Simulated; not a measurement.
Monolayer Ge$_{2}$Sb$_{2}$Te$_{5}$ (P-3m1 in the vacuum cell, 9 atoms; Ge with 6 neighbours (octahedral), Sb with 6 neighbours (octahedral), inner Te with 6 neighbours (octahedral), Te at the two faces with 3) under equal strain ε along x and y, atoms relaxed, plane-wave PAW PBE. Strained cells keep size and symmetry, so buckling is not allowed; words on stability below refer to the unstrained layer.

| ε (%) | tension xx (N/m) |
|---|---|
| -4 | -6.47 |
| -2 | ? |
| 0 | 0.00 |
| 2 | 2.53 |
| 4 | 4.66 |

**Question.** Fit the shown tensions and predict the withheld one.

**Answer.** A parabola gives σ = -0.01 + 139.0ε + (-560)ε² N/m, whose slope estimates C11 + C12. At ε = -0.02 that is -3.01 N/m. The run itself gave -2.99 N/m.

The layer was taken from a Materials Project structure (mp-1224375); whether it exists free-standing was not checked. The PBE relaxation kept the symmetry of its start; whether a distortion lowers the energy is not shown. Spin–orbit coupling is left out wherever it is not named.

Potentials: the later of the program's two PAW sets.
